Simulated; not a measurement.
A plane-wave DFT run (scalar-relativistic PAW potentials unless the input names others): input and command.

```yaml
crystal:
  lattice:
    - [3.7291889184, 0.0, 0.0]
    - [0.0, 3.7291889184, 0.0]
    - [0.0, 0.0, 3.7291889184]
  atoms:
    - { symbol: Cu, position: [0.0, 0.5, 0.5] }
    - { symbol: Cu, position: [0.5, 0.0, 0.5] }
    - { symbol: Cu, position: [0.5, 0.5, 0.0] }
    - { symbol: Mo, position: [0.0, 0.0, 0.0] }
basis:
  ecutwfc: 500
kpoints:
  mp_grid: { grid: [12, 12, 12] }
hamiltonian:
  xc: r2scan
  hubbard: { sites: [{ species: Cu, l: d, u_eff: -5.0 }] }
scf:
  occupations: { method: gaussian, width: 0.1 }
  max_iter: 60
output:
  forces: true
  eigenvalues: true
  stress: true
relax:
  adjacent_minimum: "off"
  f_tol: 0.01
  max_steps: 80
  cell: { stress_tol: 0.05 }
```

```bash
dft run input.yaml --threads 1 --pin off --max-ram 2560MiB --backend cpu --events-out ev --progress --plain --runs-dir out
```

Abridged log:
```
Basis set: ecut = 500 eV, 1357 PW (Γ), exchange–correlation on 120×120×120 points (64 copies of the dense FFT grid, shifted against one another)
Bands: 43, of which v1, the nominal top of the filled ones, is band 36 counted from 1 (35 counted from 0)
Symmetry: 48 space group operations
k-points: 84 of 1728
SCF iter   1: F=—  HF=-24866.895110 eV  |F-HF|=—  |Δ(HF+E_count)|=         —  Δρ=3.23e-1  dr2=3.58e1  dr2_τ=1.05e-1  ethr=3.10e-3  ⟨swp⟩=5.2  Hψ=11262  notcnv=0  defer=5
SCF iter   2: F=—  HF=-24868.753153 eV  |F-HF|=—  |Δ(HF+E_count)|=    1.86e0  Δρ=2.74e-1  dr2=3.01e1  dr2_τ=9.98e-1  ethr=3.10e-3  ⟨swp⟩=3.0  Hψ=9800  notcnv=0  defer=135
SCF iter   3: F=—  HF=-24862.642513 eV  |F-HF|=—  |Δ(HF+E_count)|=    6.11e0  Δρ=7.08e-2  dr2=2.26e0  dr2_τ=5.07e-2  ethr=3.10e-3  ⟨swp⟩=3.0  Hψ=8273  notcnv=0  defer=170
SCF iter   4: F=—  HF=-24862.268111 eV  |F-HF|=—  |Δ(HF+E_count)|=   3.74e-1  Δρ=2.61e-2  dr2=4.51e-1  dr2_τ=5.13e-2  ethr=3.10e-3  ⟨swp⟩=2.2  Hψ=6553  notcnv=0  defer=156
SCF iter   5: F=—  HF=-24862.258506 eV  |F-HF|=—  |Δ(HF+E_count)|=   9.61e-3  Δρ=1.02e-2  dr2=2.79e-2  dr2_τ=1.12e-3  ethr=6.35e-4  ⟨swp⟩=2.0  Hψ=4412  notcnv=0  defer=152
SCF iter   6: F=—  HF=-24862.322085 eV  |F-HF|=—  |Δ(HF+E_count)|=   6.36e-2  Δρ=2.18e-2  dr2=2.30e-1  dr2_τ=5.05e-3  ethr=3.93e-5  ⟨swp⟩=2.0  Hψ=6920  notcnv=0  defer=152
SCF iter   7: F=—  HF=-24862.301957 eV  |F-HF|=—  |Δ(HF+E_count)|=   2.01e-2  Δρ=2.26e-3  dr2=1.70e-3  dr2_τ=1.25e-4  ethr=3.93e-5  ⟨swp⟩=2.0  Hψ=6129  notcnv=0  defer=153
SCF iter   8: F=—  HF=-24862.302315 eV  |F-HF|=—  |Δ(HF+E_count)|=   3.58e-4  Δρ=7.04e-4  dr2=3.15e-4  dr2_τ=2.06e-5  ethr=2.39e-6  ⟨swp⟩=1.6  Hψ=4021  notcnv=0  defer=153
   ...
SCF iter   2: F=—  HF=-24862.316208 eV  |F-HF|=—  |Δ(HF+E_count)|=   6.92e-7  Δρ=9.19e-5  dr2=3.35e-6  dr2_τ=6.80e-8  ethr=4.71e-10  ⟨swp⟩=2.0  Hψ=6628  notcnv=0
SCF iter   3: F=—  HF=-24862.316209 eV  |F-HF|=—  |Δ(HF+E_count)|=   7.14e-8  Δρ=5.81e-5  dr2=1.34e-6  dr2_τ=1.49e-7  ethr=4.71e-10  ⟨swp⟩=2.0  Hψ=6655  notcnv=0
SCF iter   4: F=—  HF=-24862.316208 eV  |F-HF|=—  |Δ(HF+E_count)|=   2.16e-7  Δρ=8.77e-6  dr2=4.13e-8  dr2_τ=1.43e-9  ethr=4.71e-10  ⟨swp⟩=2.0  Hψ=5757  notcnv=0
SCF iter   5: F=—  HF=-24862.316208 eV  |F-HF|=—  |Δ(HF+E_count)|=   8.00e-9  Δρ=4.10e-6  dr2=7.95e-9  dr2_τ=1.74e-10  ethr=5.82e-11  ⟨swp⟩=2.0  Hψ=5523  notcnv=0
SCF iter   6: F=—  HF=-24862.316208 eV  |F-HF|=—  |Δ(HF+E_count)|=   1.61e-9  Δρ=2.05e-6  dr2=1.64e-9  dr2_τ=1.36e-10  ethr=1.12e-11  ⟨swp⟩=2.0  Hψ=5173  notcnv=0
SCF iter   7: F=—  HF=-24862.316208 eV  |F-HF|=—  |Δ(HF+E_count)|=  1.46e-11  Δρ=1.02e-6  dr2=5.03e-10  dr2_τ=1.45e-11  ethr=2.31e-12  ⟨swp⟩=2.0  Hψ=5226  notcnv=0
SCF iter   8: F=—  HF=-24862.316208 eV  |F-HF|=—  |Δ(HF+E_count)|=  3.20e-10  Δρ=6.19e-7  dr2=1.80e-10  dr2_τ=1.11e-11  ethr=1.00e-12  ⟨swp⟩=2.0  Hψ=5081  notcnv=0
SCF iter   9: F=-24862.316208 eV  HF=-24862.316208 eV  |F-HF|=3.64e-12  |Δ(HF+E_count)|=  4.73e-11  Δρ=1.41e-7  dr2=9.99e-12  dr2_τ=4.89e-13  ethr=1.00e-12  ⟨swp⟩=3.0  Hψ=12299  notcnv=0
SCF 3 converged in 9 iterations: F = -24862.316208 eV  dr2 = 9.99e-12
SCF converged after 9 iterations
Free energy (F): -24862.316208 eV
Harris-Foulkes:  -24862.316208 eV  (|F-HF|=3.64e-12)
Internal energy: -24862.264672 eV  (E = F + TS)
E sigma→0 (E₀):  -24862.290440 eV
Entropy (-TS):   -0.051536 eV (-12.884 meV/atom)
Fermi energy:    18.312259 eV
--- Forces (eV/Å), atoms counted from 1 ---
  atom   1  Cu     0.00000000     0.00000000     0.00000000
  atom   2  Cu     0.00000000     0.00000000     0.00000000
  atom   3  Cu     0.00000000     0.00000000     0.00000000
  atom   4  Mo     0.00000000     0.00000000     0.00000000
--- Stress (GPa, compression-positive) ---
        0.014927       0.000000       0.000000
        0.000000       0.014927       0.000000
        0.000000       0.000000       0.014927
  P = ⅓ Tr σ = 0.0149 GPa (0.149 kbar)
Occupation matrices written to <dir>
--- Relaxed structure (2 steps of the walk, 2 accepted, 1 SCFs on fresh bases) ---
  F+E_penalty+E_count = -24862.31620833 eV   max|allowed force component| = 1.466e-29 eV/Å   (the final SCF, on the basis selected at the relaxed cell)
  cell:  # Å, volume = 50.7675 Å³
    - [3.70278687, 0.0, 0.0]
    - [0.0, 3.70278687, 0.0]
    - [0.0, 0.0, 3.70278687]
  atoms:
    - { symbol: Cu, position: [0.0, 0.5, 0.5] }
    - { symbol: Cu, position: [0.5, 0.0, 0.5] }
    - { symbol: Cu, position: [0.5, 0.5, 0.0] }
    - { symbol: Mo, position: [0.0, 0.0, 0.0] }
```

Q: What should be changed?

A: The fault is an enormous or negative U (hamiltonian.hubbard: not typed → {"sites": [{"species": "Cu", "l": "d", "u_eff": -5.0}]}, the first being the value of the sound run). Setting it back cures it. The run converged all the same, with an energy at zero smearing 775 meV/atom below the reference's (the Hamiltonian itself differs), a relaxed volume of 12.69 Å³/atom, pressure 0.01 GPa, largest force 0.000 eV/Å, no gap on the mesh, so convergence alone doesn't show that an input is right. A reference run from the same start on usual settings converged, and the end of its own relaxation has a relaxed volume of 12.85 Å³/atom, pressure -0.01 GPa, largest force 0.000 eV/Å, no gap on the mesh.

It took 120 s on 1 thread of Arm Neoverse V1 (shared host), peak memory 0.72 GiB.